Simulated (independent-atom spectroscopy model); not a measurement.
Calculated for a thin film: kinematic factor at the mean atomic weight, Rutherford cross section in the laboratory frame with L'Ecuyer screening, area = atoms × cross section. Energy loss, isotope splitting and nuclear resonances are left out, resolution is ideal, and atoms about as light as the ion give no peak. Conditions: 2 MeV ⁴He ions, scattering angle 165°.

Q: Which composition gives this spectrum?

| energy (keV) | relative intensity |
| --- | --- |
| 1531 | 16.5 |
| 1595 | 49.7 |
| 1831 | 100.0 |

In this model the signal per atom, relative to the largest, is 0.141 for the peak at 1531, 0.186 for the peak at 1595, 1.00 for the peak at 1831.

A. HfGaCo
B. Hf₆Ga₁₆Co₇
C. HfGa₅Co
D. Hf₆Ga₂Co

A: B. Assignments: 1531 Co, 1595 Ga, 1831 Hf. Intensity over signal per atom gives Co 16.5/0.141 ≈ 120, Ga 49.7/0.186 ≈ 270, Hf 100.0/1.00 ≈ 100, in the ratio 7 : 16 : 6.
